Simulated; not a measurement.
EuO (rock salt)

```xyz
2
Lattice="0.0000 2.5308 2.5308 2.5308 0.0000 2.5308 2.5308 2.5308 0.0000" Properties=species:S:1:pos:R:3 pbc="T T T"
O      0.0000     0.0000     0.0000
Eu     2.5308     2.5308     2.5308
```

Scan: atom 1 (O, nearest neighbour Eu at 2.531 Å; its periodic images, 3.6 Å or more away, move with it) is displaced along Cartesian x, direction (1.000, 0.000, 0.000) in Cartesian axes, by s. The other atoms stay.

All values below come from PBE (plane waves to 420 eV, PAW, scalar-relativistic). k mesh 13×13×13 (Γ-centred), Fermi-Dirac smearing 0.05 eV. E stands for the smeared free energy. Left out: 4 of 11 points, with atoms too close for the PAW data. With partly filled bands, energies and forces of such displacements shift with the k mesh and the smearing. EuO is run spin-polarised and with no Hubbard U. EuO was relaxed with its symmetry unable to fall. Relaxed EuO ends ferromagnetic. Other magnetic orders were not checked, so this need not be the ground state. The f-shell state is unchecked: a lower one may exist. ΔE is measured from the undisplaced structure.

The scan covers s from -0.456 to 0.456 Å in 7 points.

Q: Is this a single well or a double well?

A: A single well with its minimum at or next to zero displacement.

Q: Is the energy the same for equal positive and negative displacements?

A: Even: the same for both signs. With its periodic images moving along, the atom's site symmetry in this cell is m-3m.

Q: What is the energy change at s = 0.456 Å?

A: 414 meV/cell.

Q: What force acts on the atom along the line at s = -0.456 Å?

A: 2.55 eV/Å.

Q: What is the force constant k = d²E/ds² of this move at s = 0?

A: 2.62 eV/Å².

(For displaced atoms, the force is minus the slope of the energy, and its curvature is a force constant, which sets phonon frequencies.)
